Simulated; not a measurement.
Each is relaxed and computed with LDA in a plane-wave PAW code. Which alone has a direct gap?
(A) CaTe, rock salt
(B) Li3N, P6/mmm (Li on 1b, Li on 2c, N on 1a)
(C) CaF2, fluorite
(D) Ca3AsN, anti-perovskite

D, Ca3AsN, anti-perovskite. Ca3AsN: gap 0.54 eV (direct); CaTe: gap 1.21 eV (indirect); Li3N: gap 1.09 eV (indirect); CaF2: gap 7.38 eV (indirect). Standing as an ambient phase not checked: Ca3AsN, anti-perovskite. Unstable at this level: Ca3AsN, anti-perovskite; Li3N, P6/mmm (Li on 1b, Li on 2c, N on 1a). All cells were relaxed under the symmetry of their starts (and spin orders); stability against distortions was not tested throughout. Scalar-relativistic: spin–orbit coupling is off unless named, which matters more the heavier the elements.

Potentials: the later of the program's two PAW sets.
